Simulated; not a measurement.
CaI2 (CdI2 type, P-3m1), PBE+D3(BJ) in a plane-wave PAW code. The conduction-band minimum lies at M, with 3 equivalent valleys. Second derivatives d²E/dk² of the lowest band at one valley (eV·Å²), along Cartesian directions:

```tsv
direction	d²E/dk²
[100]	22.89
[010]	5.674
[001]	2.911
[110]	14.29
[101]	12.90
[011]	3.135
```

Find the principal effective masses, the density-of-states mass and the conductivity mass.

Off-diagonal terms follow from H_xy = H[110] − (H_xx + H_yy)/2, and m*/mₑ = 7.620 eV·Å² over each eigenvalue: 0.33, 1.3, 3.1. One valley's DOS mass (m₁m₂m₃)^(1/3) = 1.1, conductivity mass 3/(Σ 1/mᵢ) = 0.73 mₑ.

What effective density of states Nc follows at 300 K for parabolic valleys?

Nc = 2.509e19 × 3 × (1.1)^(3/2) ≈ 8.7e19 cm⁻³.

With the computed static dielectric constant 6.07 (mean of the diagonal), estimate a hydrogenic donor's binding energy and radius.

E = 13.606 eV × 0.73/6.07² ≈ 270 meV; a = 0.529 Å × ε/m* ≈ 4.4 Å. Semilocal masses tend to be too small where the gap is.

The first step of the workflow began from a Materials Project structure, measured or hypothetical; the Crystallography Open Database files this formula in space group No. 164, but the cells were not matched. Whether it is the stable phase at ambient conditions was not checked. The PBE+D3(BJ) relaxation kept the symmetry of its start; phonons on a q-mesh show no instability. Scalar-relativistic: spin–orbit coupling is off unless named, which matters more the heavier the elements.

Potentials: the later of the program's two PAW sets.
